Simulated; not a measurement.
In the unnamed program at the PBEsol level (PAW), ZrMo in the orthorhombic phase (Cmcm; Zr on 4c, Mo on 4c) relaxes to a = 3.182 Å, b = 11.889 Å, c = 4.024 Å. Against the elements it lies at 0.24 eV/atom, with no fitted shifts.

Electronic character: metallic (no gap).

The start of the workflow was typed in or built on a structure type; neither database checked (COD, Materials Project) lists it. Whether it is the stable phase at ambient conditions was not checked. Symmetry was held in the PBEsol relaxation; its stability against distortions is not shown here. The run is not spin-polarised. Its formation energy is positive at this level, so the cell may be metastable or incomplete. Axis ratios of metals converge slowly with the k-mesh, so a and c are less sure than the volume. The references are the lowest solids computed at this level, not always the standard phases. Scalar-relativistic: spin–orbit coupling is off unless named, which matters more the heavier the elements.

Potentials: the earlier of the program's two PAW sets. The files were generated under PBE; for other functionals the program regenerates the frozen cores, and for LDA and PBEsol the local potential too.
